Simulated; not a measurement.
**Calculated ¹⁷O NMR of the central transition for BaCl2O8**

Cell: a structure deposited in the COD, ions relaxed with PBE at fixed cell.

Space group Fddd:1 (No. 70); a = 7.2857, b = 11.6880, c = 14.3040 Å.

| site | Wyckoff | site symmetry | x | y | z |
| --- | --- | --- | --- | --- | --- |
| Ba | 8b | 222 | 0.5000 | 0.5000 | 0.5000 |
| Cl | 16f | .2. | 0.5000 | 0.8036 | 0.5000 |
| O7 | 32h | 1 | 0.4632 | 0.7275 | 0.4195 |
| O15 | 32h | 1 | 0.8419 | 0.3740 | 0.5194 |

One atom of each set is listed; the run and its k-mesh use a cell of 22 atoms with edges of 9.24, 8.03, 6.89 Å.

All values are calculated (DFT, PBE, plane waves and PAW, with spin–orbit coupling, 420 eV cutoff, Γ-centred 4×4×4 k-points, Fermi–Dirac smearing 0.02 eV), not measured.

¹⁷O has I = 5/2 and Q = -25.58 mb (Pyykkö 2018); at 16.4 T its Larmor frequency is ν₀ = 94.7 MHz. Only the quadrupole interaction is simulated: positions count from each site's isotropic chemical shift, and J coupling is left out, as are shift anisotropy and dipolar coupling, which fast spinning averages.

(1) What does the ¹⁷O spectrum (fast magic-angle spinning) show for each site?

## Answers

(1) 

```
site                               first shell  C_Q (MHz)     η  P_Q (MHz)  δ_QIS (ppm)  breadth (kHz)
  O7  1 Cl at 1.48 Å; also 2 Ba at 2.89–2.91 Å      -12.3  0.10       12.3         -102           21.3
 O15       1 Cl at 1.44 Å; also 1 Ba at 2.91 Å      -11.8  0.06       11.8        -93.7           19.4
```

δ_QIS = −(ν_Q²/30ν₀²)[I(I+1) − 3/4](1 + η²/3) × 10⁶ ppm with ν_Q = 3|C_Q|/[2I(2I−1)]; it falls as 1/B₀² in ppm, and the breadth as 1/B₀ in kHz.

The broadest static pattern spans 55 kHz. The table holds for spinning faster than that; slower spinning leaves sidebands.

At O7 and O15 V_zz points along its bond to Cl (within 1°) in each case.

Run time: the run behind this (22 atoms in its input) took 6.8 min of wall time on 2 threads of Intel Xeon at 2.5 GHz (Skylake/Cascade Lake), with a peak memory of 2.7 GiB. Launch command: `dft run input.yaml --threads 2 --pin off --max-ram 5120MiB --backend cpu --events-out ev --progress --plain --runs-dir out`. The host was shared, and the program was a development build.
